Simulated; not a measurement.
Clean, relaxed (111) surface of Au, space group Fm-3m (No. 225) (top face towards +c; atoms held fixed, by place in the list: 1, 2, 3, 4):

```
CELL_PARAMETERS angstrom
5.88041 0.00000 0.00000
-2.94020 5.09258 0.00000
0.00000 0.00000 21.80133
ATOMIC_POSITIONS crystal
Au 0.33333 0.16667 0.38988
Au 0.33333 0.66667 0.38988
Au 0.83333 0.16667 0.38988
Au 0.83333 0.66667 0.38988
Au 0.66667 0.33333 0.50222
Au 0.66667 0.83333 0.50222
Au 0.16667 0.33333 0.50222
Au 0.16667 0.83333 0.50222
Au 0.00000 0.50000 0.61452
Au 0.00000 0.00000 0.61452
Au 0.50000 0.50000 0.61452
Au 0.50000 0.00000 0.61452
```

Theory: DFT PBE, scalar-relativistic, plane waves, PAW. Settings: cutoff 420 eV, Γ-centred mesh 6×6×1 on the computed 12-atom cell, Gaussian smearing of 0.10 eV; no spin polarisation. The cell repeats along c with a dipole correction in the vacuum.

The adsorption energy is E(slab + adsorbate) − E(slab) − E(free adsorbate, spin-polarised where open-shell). With the adsorbate the cell is lengthened along c to keep the vacuum.

(1) GaCH$_{3}$ is put on the top face (one adsorbate per 29.9 Å²) at each of these sites and relaxed. Order them from strongest to weakest binding.
A. top (Au) at (0.50, 0.00)
B. hollow (Au-Au-Au) at (0.17, 0.33)

Each end is the local minimum or symmetric point that its start leads to. The slab is only 4.8 Å thick, so the energies aren't converged with thickness.

For at least one of the starts the bottom face's work function also shifts by over 0.1 eV: the slab is too thin to screen the adsorbate, so the work functions aren't converged with thickness.

## Answers

(1) B (-2.24 eV), A (-1.40 eV).

Cost: 3 runs of about 17 core-minutes in all, on Intel Xeon Platinum 8488C (Sapphire Rapids) (shared hosts).